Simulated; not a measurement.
Ag2O:
```xyz
6
Lattice="4.7566 0.0000 0.0000 0.0000 4.7566 0.0000 0.0000 0.0000 4.7566" Properties=species:S:1:pos:R:3 pbc="T T T"
Ag     3.5674     3.5674     3.5674
Ag     3.5674     1.1891     1.1891
Ag     1.1891     1.1891     3.5674
Ag     1.1891     3.5674     1.1891
O      0.0000     0.0000     0.0000
O      2.3783     2.3783     2.3783
```

Relaxed with r²SCAN. Special points in fractions of this cell's reciprocal vectors: Γ (0.000, 0.000, 0.000); X (0.000, 0.500, 0.000); M (0.500, 0.500, 0.000); R (0.500, 0.500, 0.500).

Question: List the band energies nearest the valence-band maximum at these points for DFT-r²SCAN with spin–orbit coupling with PAW potentials.

Answer: In eV from the valence-band maximum; about four levels below and three above (degenerate sets whole), none deeper than 8.9 eV; points with the same levels are listed once.

```
k                                below                          above
-  -----------------------------------  -----------------------------
Γ    -0.21 -0.21 -0.21 -0.21 0.00 0.00  0.10 0.10 2.31 2.31 2.31 2.31
X              -0.60 -0.60 -0.60 -0.60            2.20 2.20 2.20 2.20
M              -0.94 -0.94 -0.94 -0.94            2.30 2.30 2.30 2.30
R  -0.88 -0.88 -0.88 -0.88 -0.69 -0.69  2.68 2.68 2.87 2.87 2.87 2.87
```

Space group Pn-3m. Symmetry was held in the r²SCAN relaxation; of distortions, only those at the zone centre were tested. No spin polarisation was allowed.

Potentials: the later of the program's two PAW sets.
